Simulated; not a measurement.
A run. Input:

Input:
```yaml
crystal:
  lattice:
    - [4.0582021598, 0.0, 0.0]
    - [0.0, 4.0582021598, 0.0]
    - [0.0, 0.0, 7.3406345685]
  atoms:
    # started spin-polarised (site moments not shown); ended ferromagnetic
    - { symbol: La, position: [0.0, 0.5, 0.3043420499] }
    - { symbol: La, position: [0.5, 0.0, 0.6956579501] }
    - { symbol: Co, position: [0.0, 0.0, 0.0] }
    - { symbol: Co, position: [0.5, 0.5, 0.0] }
    - { symbol: Si, position: [0.0, 0.5, 0.846860972] }
    - { symbol: Si, position: [0.5, 0.0, 0.153139028] }
kpoints:
  mp_grid: { grid: [10, 10, 6] }
  band_path:
    path:
      - [[0.0, 0.0, 0.0], [0.0, 0.5, 0.0], [0.5, 0.5, 0.0], [0.0, 0.0, 0.0], [0.0, 0.0, 0.5], [0.0, 0.5, 0.5], [0.5, 0.5, 0.5], [0.0, 0.0, 0.5]]  # Γ-X-M-Γ-Z-R-A-Z
      - [[0.0, 0.5, 0.0], [0.0, 0.5, 0.5]]  # X-R
      - [[0.5, 0.5, 0.0], [0.5, 0.5, 0.5]]  # M-A
    npoints: 12
hamiltonian:
  xc: r2scan
  pseudopotentials: { kind: paw }
magnetization: { spin_polarized: true }
scf:
  n_extra_bands: 13
  convergence: { dr2_threshold: 0.0000000001 }
  occupations: { method: gaussian, width: 0.05 }
checkpoint: { write: metal.run }
output:
  forces: true
  stress: true
  eigenvalues: true
  cutoff_correction: 700 eV
  dos:
    e_range: [-15.0, 12.0]
    de: 0.05
    nscf_kmesh: { grid: [15, 15, 9] }
    projected: { site_lists: { cell: [Co, La, Si] } }
```

Output (shortened):

```
La: projections on atomic orbitals take those of the free atom [Kr 4d10] 4f0 5s2 5p6 5d1 6s2, of charge +0.00 (hamiltonian.pseudopotentials.projection_atoms) …
Pseudopotential: La, paw, valence charge 11
Pseudopotential: Co, paw, valence charge 17
Pseudopotential: Si, paw, valence charge 4
Functional definition: r2SCAN
Crystal: 6 atoms, lattice volume = 120.893 Å³
Basis set: ecut = 500 eV, 3067 PW (Γ), exchange–correlation on 120×120×216 points (64 copies of the dense FFT grid, shifted against one another)
Bands: 45, of which v1, the nominal top of the filled ones, is band 32 counted from 1 (31 counted from 0)
Symmetry: 16 space group operations
Space group: P4/nmm (ITA 129), of the structure as read, at distance tolerance 4.9e-5 Å
k-points: 84 of 600
SCF iter   1: F=—  HF=-24072.652350 eV  |F-HF|=—  |Δ(HF+E_count)|=         —  Δρ=9.39e-2 (↑9.39e-2 ↓8.08e-2)  dr2=2.80e1  dr2_τ=8.68e-2  dr2_m=9.24e-2  M=0.314 μB ∫|m|=1.424 μB  β_m=0.48  ethr=3.10e-3  ⟨swp⟩=6.0  Hψ=30896  notcnv=0  defer=18
Mixer restart at iter 1: flushing history
preconditioner: auto → Kerker (q_TF=auto, 2.454 Å⁻¹)
spin=Collinear: Kerker preconditioning applied to the charge; magnetization (m = ρ↑ − ρ↓) channel mixes plain (no charge-response kernel on spin).
SCF iter   2: F=—  HF=-24067.833272 eV  |F-HF|=—  |Δ(HF+E_count)|=         —  Δρ=2.02e-2 (↑1.78e-2 ↓2.02e-2)  dr2=8.53e-1  dr2_τ=9.41e-2  dr2_m=4.17e-2  M=0.562 μB ∫|m|=1.466 μB  β_m=1.00  ethr=3.10e-3  ⟨swp⟩=4.0  Hψ=18910  notcnv=0  defer=1275
Mixer restart at iter 2: flushing history
SCF iter   3: F=—  HF=-24070.737773 eV  |F-HF|=—  |Δ(HF+E_count)|=    2.90e0  Δρ=1.30e-2 (↑1.25e-2 ↓1.30e-2)  dr2=7.59e-1  dr2_τ=7.76e-3  dr2_m=4.78e-3  M=0.591 μB ∫|m|=1.487 μB  β_m=1.00  ethr=1.33e-3  ⟨swp⟩=2.6  Hψ=12325  notcnv=0  defer=1336  κ⁻¹=1.0e0(r=1)…
SCF iter   4: F=—  HF=-24072.180916 eV  |F-HF|=—  |Δ(HF+E_count)|=    1.44e0  Δρ=1.15e-2 (↑1.15e-2 ↓1.12e-2)  dr2=9.50e-1  dr2_τ=3.70e-3  dr2_m=2.40e-3  M=0.632 μB ∫|m|=1.487 μB  β_m=1.00  ethr=1.19e-3  ⟨swp⟩=2.8  Hψ=10348  notcnv=0  defer=1336  κ⁻¹=1.6e-1(r=2)
SCF iter   5: F=—  HF=-24071.354439 eV  |F-HF|=—  |Δ(HF+E_count)|=   8.26e-1  Δρ=1.28e-2 (↑1.28e-2 ↓1.24e-2)  dr2=9.64e-1  dr2_τ=3.79e-3  dr2_m=3.54e-3  M=0.610 μB ∫|m|=1.489 μB  β_m=0.95  ethr=1.19e-3  ⟨swp⟩=2.2  Hψ=8487  notcnv=0  defer=1346  κ⁻¹=6.1e-3(r=3)…
SCF iter   6: F=—  HF=-24074.386374 eV  |F-HF|=—  |Δ(HF+E_count)|=    3.03e0  Δρ=1.51e-2 (↑1.14e-2 ↓1.51e-2)  dr2=4.98e-1  dr2_τ=6.49e-3  dr2_m=6.65e-3  M=0.752 μB ∫|m|=1.542 μB  β_m=0.92  ethr=1.19e-3  ⟨swp⟩=4.4  Hψ=17109  notcnv=0  defer=1322  κ⁻¹=1.3e-4(r=4)
SCF iter   7: F=—  HF=-24074.365457 eV  |F-HF|=—  |Δ(HF+E_count)|=         —  Δρ=1.63e-2 (↑1.24e-2 ↓1.63e-2)  dr2=5.91e-1  dr2_τ=7.38e-3  dr2_m=7.99e-3  M=0.752 μB ∫|m|=1.550 μB  β_m=1.00  ethr=7.78e-4  ⟨swp⟩=1.1  Hψ=8876  notcnv=0  defer=1314
Mixer restart at iter 7: flushing history
SCF iter   8: F=—  HF=-24074.437033 eV  |F-HF|=—  |Δ(HF+E_count)|=   7.16e-2  Δρ=5.25e-3 (↑2.64e-3 ↓5.25e-3)  dr2=7.10e-2  dr2_τ=3.80e-3  dr2_m=2.80e-3  M=0.756 μB ∫|m|=1.626 μB  β_m=1.00  ethr=7.78e-4  ⟨swp⟩=2.4  Hψ=10565  notcnv=0  defer=1344  κ⁻¹=1.0e0(r=1)…
SCF iter  29: F=-24074.443428 eV  HF=-24074.443428 eV  |F-HF|=1.46e-11  |Δ(HF+E_count)|=    0.00e0  Δρ=7.41e-8 (↑7.41e-8 ↓3.75e-8)  dr2=1.25e-11  dr2_τ=5.14e-14  dr2_m=9.78e-13  M=0.753 μB ∫|m|=1.763 μB  ethr=1.00e-12  ⟨swp⟩=11.9  Hψ=39387  notcnv=0
SCF 1 converged in 29 iterations: F = -24074.443428 eV  dr2 = 1.25e-11
Stability not checked (another_mixer)
NSCF: frozen V_eff on 111 k-points
NSCF: frozen V_eff on 180 k-points
SCF converged after 29 iterations
Magnetization: 0.7530 μB (32.3765 up, 31.6235 down)
Absolute magnetization: 1.7632 μB (∫|ρ↑−ρ↓|, with the PAW one-centre terms)
Spin contamination: 0.1890 ħ² per cell (⟨S²⟩ above its minimum at these occupations)
Per-site moments (μB) at R_I (Å): [(-0.059838752902664744, 1.2449228220348643), (-0.05983875290266475, 1.2449228220348643), (0.6237544475333487, 0.956869896500766), (0.6237544475333486, 0.956869896500766), (-0.016612062311379017, 0.9568698965007663), …
Free energy (F): -24074.443428 eV
Harris-Foulkes:  -24074.443428 eV  (|F-HF|=1.46e-11)
Internal energy: -24074.439255 eV  (E = F + TS)
E sigma→0 (E₀):  -24074.441342 eV
Entropy (-TS):   -0.004173 eV (-0.695 meV/atom)
Estimated correction to a cutoff of 700 eV: -0.008104 eV
Fermi energy:    12.379650 eV
--- Per-component energies (eV) ---
  E_band       = -746.946389
  E_kinetic    = 1387.201261
  E_local      = -11388.726087  (includes V_loc(G=0)·N_el)
  E_nonlocal   = 1150.576699
  E_hartree    = 5046.039435
  E_xc         = -687.456189
  E_vxc        = -887.795695  (∫ρ·V_xc dr)
  E_paw        = -14964.038012  (= ΣΔE_a)
  E_vpaw       = -1150.680287  (= ΣTr[D̂ρ^β])
  E_aug_tail   = 0.000078  (compensation charges beyond the density's cutoff)
  E_vtau       = 50.399239  (kinetic-family band-sum trace: ∫τ·v_τ [+ j·A + Jᵃ·Aᵃ] dr)
  E_ewald      = -4617.430188
  E_core_change = -0.606254  (= ΣΔE_core)
  E_smearing   = -0.004173  (= −TS)
  E_closure    =  0.000000  (closes the sum)
  Σ components = -24074.443428   (vs F -24074.443428, Δ=0.00e0)
  [band-id]    e_kinetic+e_local+e_nonlocal+2·e_hartree+e_vxc+e_vpaw+e_augmentation_tail+e_vtau = -746.945923   (vs E_band -746.946389, Δ=4.67e-4)
--- Forces (eV/Å), atoms counted from 1 ---
  atom   1  La     0.00000000     0.00000000    -0.00082114
  atom   2  La     0.00000000     0.00000000     0.00082114
  atom   3  Co     0.00000000     0.00000000     0.00000000
  atom   4  Co     0.00000000     0.00000000     0.00000000
  atom   5  Si     0.00000000     0.00000000    -0.00191970
  atom   6  Si     0.00000000     0.00000000     0.00191970
  max |Σ_I F_I| component: 2.78e-17 eV/Å
--- Stress (GPa, compression-positive) ---
       -0.003628       0.000000       0.000000
        0.000000      -0.003628       0.000000
        0.000000       0.000000       0.000911
  P = ⅓ Tr σ = -0.0021 GPa (-0.021 kbar)
--- Band table (eV; the first three rows and the last of 168) ---
  k-point 0 ↑: bands = ["-86.2456", "-86.2403", "-48.2386", "-48.2386", "-48.2032", "-48.2032", "-47.8142", "-47.8068", "-21.0217", "-20.9613", "-4.7519", "-4.2990", "-4.2681", "-4.2681", "-4.1327", "-4.1327", "2.5514", "4.5033", "8.0599", "8.9899", "9.0043", …
  k-point 1 ↑: bands = ["-86.2456", "-86.2403", "-48.2386", "-48.2386", "-48.2032", "-48.2032", "-47.8142", "-47.8068", "-21.0207", "-20.9623", "-4.7283", "-4.3288", "-4.2676", "-4.2676", "-4.1332", "-4.1332", "2.6025", "4.4917", "8.0172", "8.8454", "9.0044", …
  k-point 2 ↑: bands = ["-86.2456", "-86.2403", "-48.2386", "-48.2386", "-48.2032", "-48.2032", "-47.8142", "-47.8068", "-21.0187", "-20.9643", "-4.6664", "-4.4032", "-4.2665", "-4.2665", "-4.1343", "-4.1343", "2.7116", "4.4601", "7.9582", "8.5582", "9.0047", …
  k-point 83 ↓: bands = ["-85.2281", "-85.2281", "-47.1136", "-47.1136", "-47.1054", "-47.1054", "-47.0589", "-47.0589", "-20.9678", "-20.9678", "-4.7462", "-4.7462", "-4.5698", "-4.5698", "-4.4437", "-4.4437", "4.3824", "4.3824", "7.3842", "7.3842", …
```

Cost: around 12 core-minutes (rough) on shared cores.

The first step of the workflow began from a Materials Project structure, measured or hypothetical; the Crystallography Open Database copy checked does not list it. Whether it is the stable phase at ambient conditions was not checked. Symmetry was held in the r²SCAN relaxation; whether a distortion lowers the energy is not shown. The final state is ferromagnetic, chosen from 2 collinear starts compared on coarse meshes (ties went to the first, and starts can fall back to one state), not a proven ground state. Other orbital occupations within this spin state were not tried. For itinerant 3d metals, meta-GGAs of the SCAN family and hybrids are commonly reported to give too large moments. Point labels and valley counts follow the cell and symmetry of the run. Spin–orbit coupling is left out wherever it is not named.

Potentials: the later of the program's two PAW sets.

The program is a plane-wave DFT code.
